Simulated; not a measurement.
BeBr2:
Space group Ibam (No. 72); a = 6.510 Å, b = 11.893 Å, c = 5.588 Å, α = β = γ = 90.00°

```json
[
 {"atom": "Br", "site": "8j", "symmetry": "..m", "x": "0.1845", "y": "0.1010", "z": "0.0000"},
 {"atom": "Be", "site": "4a", "symmetry": "222", "x": "0.0000", "y": "0.0000", "z": "0.2500"}
]
```
(The calculation used a cell of 6 atoms; values per cell refer to that cell.)

Relaxed at zero pressure with the unnamed program at the PBE level (PAW).

Problem. The volume is lowered by 9 % and shape and atoms relax at that volume. What pressure results, and how do the axes share the change?

Solution. 0.1 GPa; a -4.6 %, b -4.4 %, c -0.2 %; the energy rises by 1 meV/atom.

Problem. The gap sampled on the k-mesh is 5.16 eV before. And after?

Solution. 5.19 eV.

Problem. Give the new structure.

Solution. 
Space group Ibam (No. 72); a = 6.2110 Å, b = 11.3688 Å, c = 5.5754 Å, α = β = γ = 90.00°

| atom | site | symmetry | x | y | z |
|---|---|---|---|---|---|
| Br | 8j | ..m | 0.1935 | 0.1057 | 0.0000 |
| Be | 4a | 222 | 0.0000 | 0.0000 | 0.2500 |

The phase is kept; no other phase was compared at this pressure.

The workflow started from an entry of the Crystallography Open Database (COD). Whether it is the stable phase at ambient conditions was not checked. The cell was relaxed with PBE under the symmetry of its start; whether a distortion lowers the energy is not shown. The measured cell is a = 5.569 Å, b = 10.405 Å, c = 5.543 Å. This is a crystal of weakly bound chains, and PBE without a dispersion correction leaves them much too far apart: even the compressed cell is larger than the measured one. The small pressure and the softness across the chains belong to this level, not to the real crystal. Scalar-relativistic: spin–orbit coupling is off unless named, which matters more the heavier the elements.

Potentials: the later of the program's two PAW sets.
